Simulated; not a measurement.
CsPbBr3:
```cif
data_Br12Cs4Pb4
_chemical_formula_sum 'Pb4 Cs4 Br12'
_space_group_name_H-M_alt 'Pnma'
_space_group_IT_number 62
_space_group_name_Hall '-P 2ac 2n'
_cell_length_a 8.45684
_cell_length_b 11.80705
_cell_length_c 8.12455
_cell_angle_alpha 90.000
_cell_angle_beta 90.000
_cell_angle_gamma 90.000
loop_
_atom_site_label
_atom_site_type_symbol
_atom_site_symmetry_multiplicity
_atom_site_Wyckoff_symbol
_atom_site_fract_x
_atom_site_fract_y
_atom_site_fract_z
_atom_site_occupancy
Pb1 Pb 4 a 0.00000 0.00000 0.00000 1
Cs1 Cs 4 c 0.06174 0.25000 0.48138 1
Br1 Br 8 d 0.29707 0.03541 0.19945 1
Br2 Br 4 c 0.00846 0.75000 0.06810 1
```

Relaxed at zero pressure with DFT-r²SCAN with PAW potentials.

Task: The volume is raised by 3 % and shape and atoms relax at that volume. What pressure results, and how do the axes share the change?

Result: -0.5 GPa; a 0.8 %, b 0.8 %, c 1.3 %; the energy rises by 2 meV/atom.

Task: The gap sampled on the k-mesh is 2.41 eV before. And after?

Result: 2.44 eV.

Task: Give the new structure.

Result: 
Space group Pnma (No. 62); a = 8.5273 Å, b = 11.9037 Å, c = 8.2317 Å, α = 90.00°, β = 90.00°, γ = 90.00°

```csv
atom,site,symmetry,x,y,z
Pb,4a,-1,0.0000,0.0000,0.0000
Cs,4c,.m.,0.0575,0.2500,0.4830
Br,8d,1,0.2933,0.0338,0.2040
Br,4c,.m.,0.0110,0.7500,0.0646
```

The phase is kept; no other phase was compared at this pressure.

The r²SCAN relaxation kept the symmetry of its start. Spin–orbit coupling is left out wherever it is not named.

Potentials: the later of the program's two PAW sets.
